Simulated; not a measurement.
LiCl (rock salt, Fm-3m) under volume change, the unnamed program at the PBE level (PAW), scaled uniformly.

```csv
V (Å³/atom),E − E(relaxed) (meV/atom),P (GPa),gap on the k-mesh (eV)
15.537,16.3,3.69,6.83
16.049,6.9,2.26,6.63
16.561,1.6,1.04,6.44
17.073,0.0,0.01,6.26
17.585,1.4,-0.87,6.10
18.098,5.5,-1.63,5.95
18.610,11.7,-2.27,5.81
```

What does a third-order Birch–Murnaghan fit give for V₀, B₀ and B′?

V₀ = 17.08 Å³/atom, B₀ = 31.8 GPa, B′ = 4.3.

How does the gap respond to pressure near equilibrium?

dE_g/d ln V ≈ -5.6 eV, so dE_g/dP = −(dE_g/d ln V)/B₀ ≈ 180 meV/GPa (for the gap sampled on this mesh).

Symmetry was held in the PBE relaxation; phonons on a q-mesh show no instability.

Potentials: the later of the program's two PAW sets.
